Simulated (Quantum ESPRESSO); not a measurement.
```xyz
5
Lattice="5.8891 0.0000 0.0000 0.0000 5.8891 0.0000 0.0000 0.0000 6.0676" Properties=species:S:1:pos:R:3 pbc="T T T"
Cs     0.0000     0.0000     0.0000
Pb     2.9446     2.9446     3.0338
Br     2.9446     2.9446     0.0000
Br     0.0000     2.9446     3.0338
Br     2.9446     0.0000     3.0338
```
The cell was made here from a computed Materials Project entry: strained by +2 % along the cube axis and by -1 % across it, atoms relaxed (PBE without dispersion, pw.x of a modified build of Quantum ESPRESSO, symmetry kept). The parent is CsPbBr3 in Pm-3m. Stability against distortions was not tested.

A lattice sum over point charges, one formal value an element (Cs +1, Pb +2, Br -1), with no Sternheimer factor, costs far less than a self-consistent run. Taken along the main axis of each site's self-consistent tensor, it gives:

| site | V along that axis, point charges (a.u.) |
|---|---|
| Cs (atom 1) | 0.000 |
| Pb (atom 2) | 0.002 |
| Br1 (atom 3) | 0.027 |
| Br2 (atoms 4, 5) | 0.032 |

Q: How do the values of a PBE PAW density (pw.x of Quantum ESPRESSO, JTH datasets) with the all-electron reconstruction of Petrilli and co-workers compare?

A: 
| site | Vzz, PAW (a.u.) | PAW over point charges |
|---|---|---|
| Cs | 0.020 | – |
| Pb | 0.660 | – |
| Br1 | 2.007 | 74 |
| Br2 | 1.986 | 62 |
  Cores are frozen. Against all-electron runs on small test molecules, this scheme's |Vzz| missed by −5 % on Br. Cs, Pb had no test against all-electron runs. Spin–orbit coupling is left out, a limit on Cs, Pb.
